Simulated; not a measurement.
Ti₅Si₃ in space group P6_3/mcm (No. 193; Ti on 4d, Ti on 6g, Si on 6g) is relaxed with the unnamed program at the PBE level (PAW). What lattice parameters of the conventional cell result?

a = 7.470 Å, c = 5.129 Å.

Give the free coordinates with the occupied sites.

In one choice of origin and axes:

| atom | site | symmetry | x | y | z |
|---|---|---|---|---|---|
| Ti | 4d | 3.2 | 0.3333 | 0.6667 | 0.0000 |
| Ti | 6g | m2m | 0.2503 | 0.2503 | 0.7500 |
| Si | 6g | m2m | 0.3919 | 0.3919 | 0.2500 |

Is it a metal or does it have a gap at this level?

No gap at this level.

The first step of the workflow began from a Materials Project structure, measured or hypothetical; the Crystallography Open Database files this formula in space group No. 193, but the cells were not matched. Its standing as an ambient phase is unchecked. The PBE relaxation kept the symmetry of its start; its stability against distortions is not shown here. No spin polarisation was allowed.

Potentials: the earlier of the program's two PAW sets.
